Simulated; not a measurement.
HfCo$_{3}$B$_{2}$ in space group P6/mmm (No. 191; B on 2c, Co on 3g, Hf on 1a), the unnamed program at the r²SCAN level (PAW), all energies at zero smearing, with the estimated change up to a 700 eV cutoff added, with one set of potentials and settings (totals compare only within such a set). Cell of 6 atoms (2 B, 3 Co, 1 Hf): -31443.760 eV.

```json
[
 {"element": "B", "reference phase": "R-3m, 12 atoms in the cell", "E (eV/atom)": "-156.5544"},
 {"element": "Co", "reference phase": "Fm-3m, 1 atoms in the cell, spin-polarised", "E (eV/atom)": "-5131.5584"},
 {"element": "Hf", "reference phase": "P6_3/mmc, 2 atoms in the cell", "E (eV/atom)": "-15733.0631"}
]
```

Formation energy per atom, worked out: (-31443.760 − 2×(-156.5544) − 3×(-5131.5584) − 1×(-15733.0631))/6 = -0.486 eV/atom (-47 kJ per mol of atoms), at 0 K, without zero-point energy or fitted corrections.

The workflow started from an entry of the Crystallography Open Database (COD). Whether it is the stable phase at ambient conditions was not checked. Symmetry was held in the r²SCAN relaxation; whether a distortion lowers the energy is not shown. The workflow began spin-polarised and lost its moments. The references are the lowest solids computed at this level, not always the standard phases. Scalar-relativistic: spin–orbit coupling is off unless named, which matters more the heavier the elements.

Potentials: the later of the program's two PAW sets.
